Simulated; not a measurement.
## Ge₃Pt₂: start and end of a relaxation

The cell of Ge₃Pt₂ is invented: random cell by space group and Wyckoff sites (Pm-3m, No. 221). The dimensions are guesses.

POSCAR.start

```
Ge Pt
1.0
     4.44045    0.00000    0.00000
     0.00000    4.44045    0.00000
     0.00000    0.00000    4.44045
Ge Pt
3 2
Direct
  0.00000 0.50000 0.50000
  0.50000 0.00000 0.50000
  0.50000 0.50000 0.00000
  0.00000 0.00000 0.00000
  0.50000 0.50000 0.50000
```

Theory: DFT PBE, scalar-relativistic, plane waves, PAW. Cutoff 420 eV, Gaussian smearing, Γ-centred meshes. Cell and atoms relax first on a coarse mesh and then on a finer one. In between, the cell is made exact in the group found at 0.06 Å. In metals the finer mesh still leaves noise of several meV/atom or more. The steps can't lower the symmetry of their start. No spin polarisation.

POSCAR.end

```
Ge Pt
1.0
     4.80864    0.00000    0.00000
     0.00000    4.80864    0.00000
     0.00000    0.00000    4.80864
Ge Pt
3 2
Direct
  0.00000 0.50000 0.50000
  0.50000 0.00000 0.50000
  0.50000 0.50000 0.00000
  0.00000 0.00000 0.00000
  0.50000 0.50000 0.50000
```

The symmetry stays Pm-3m (No. 221). The volume per atom grows by 27.0 %, from 17.5 to 22.2 Å³. The shortest distance goes from 2.22 Å (Ge–Pt) to 2.40 Å (Ge–Pt). The energy falls by about 0.41 eV/atom (the start's value is from the coarse mesh).

```yaml
Volume_per_atom: 22.24 Å³
Density: 9.08 g/cm³
Formation_energy: +0.50 eV/atom
Gap_on_the_8×8×8_mesh_of_the_5-atom_cell: 0 eV (a metal)
```

Formation energies are uncorrected and refer to the elements' standard structures at the same level. It can't be a ground state, since the elements alone are lower.

The last run used Gaussian smearing of 0.10 eV. Spin–orbit coupling, which can matter for Pt, is left out. A structure relaxed within its symmetry needn't be a true minimum. In all, the 3 runs took 53 s on 1 thread of Intel(R) Xeon(R) Platinum 8259CL CPU @ 2.50GHz (Skylake/Cascade Lake) (shared host). Another cell of Ge3Pt2 relaxed alike, in P-4m2, lies 0.78 eV/atom lower, so this cell isn't the stable form at this level.
